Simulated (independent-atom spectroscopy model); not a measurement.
## X-ray reflectivity of CaF₂ / Si

Calculated: specular X-ray reflectivity by Parratt recursion with Névot-Croce roughness and Henke factors; no beam divergence or background; θ is the grazing angle of incidence, not 2θ. Photon energy 17479.3 eV; layers from the top.

| layer | density (g/cm³) | thickness (nm) | roughness of its top (nm) |
| --- | --- | --- | --- |
| CaF₂ | 3.06 | 8.05 | 0.5 |
| Si | 2.33 | substrate | 0.31 |

(θ (°), log₁₀ R): (0.100, -0.02), (0.150, -1.14), (0.200, -1.88), (0.250, -2.65), (0.300, -3.07), (0.350, -3.11), (0.400, -3.28), (0.450, -3.67), (0.500, -4.20), (0.550, -4.36), (0.600, -4.28), (0.650, -4.39), (0.700, -4.75), (0.750, -5.32), (0.800, -5.40), (0.850, -5.22), (0.900, -5.30), (0.950, -5.68), (1.000, -6.41), (1.050, -6.41), (1.100, -6.10), (1.150, -6.16), (1.200, -6.55), (1.250, -7.59), (1.300, -7.44), (1.350, -6.96), (1.400, -6.99), (1.450, -7.38), (1.500, -8.51), (1.550, -8.30), (1.600, -7.78), (1.650, -7.80), (1.700, -8.15), (1.750, -8.84), (1.800, -8.84), (1.850, -8.54), (1.900, -8.57), (1.950, -8.84)

The reflectivity stays below one half from 0.15° on. Away from its ends the grid shows 6 minima deeper than 0.02 in log₁₀ R, and log₁₀ R is -8.8 at 1.95°.
